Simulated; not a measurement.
RbCl:
```yaml
crystal:
  lattice:
    - [3.93263, 0.00000, 0.00000]
    - [0.00000, 3.93263, 0.00000]
    - [0.00000, 0.00000, 3.93263]
  atoms:
    - { symbol: Rb, position: [0.00000, 0.00000, 0.00000] }
    - { symbol: Cl, position: [0.50000, 0.50000, 0.50000] }
```

Cartesian axes are those of the cell as given.

Task: Give the high-frequency dielectric tensor and the Born effective charge tensors of the independent atoms from DFPT, plane-wave PAW r²SCAN.

Result: 
ε∞:
```
2.54  0.00  0.00
0.00  2.54  0.00
0.00  0.00  2.54
```
Z* of atom 1 (Rb), rows: field, columns: displacement, in e:
```
1.21  0.00  0.00
0.00  1.21  0.00
0.00  0.00  1.21
```
Z* of atom 2 (Cl), rows: field, columns: displacement, in e:
```
-1.21   0.00   0.00
 0.00  -1.21   0.00
 0.00   0.00  -1.21
```

Static charges for comparison (Bader): Rb1 +0.86, Cl2 -0.86 e. Born charges measure polarisation by displacement and can exceed these by far.

Space group Pm-3m (CsCl type). The first step of the workflow began from a Materials Project structure, measured or hypothetical; the Crystallography Open Database files this formula in space group No. 221, but the cells were not matched. It is not the phase usual at ambient conditions (space group No. 225). Symmetry was held in the r²SCAN relaxation; phonons on a q-mesh show no instability. Scalar-relativistic: spin–orbit coupling is off unless named, which matters more the heavier the elements.

Potentials: the later of the program's two PAW sets.
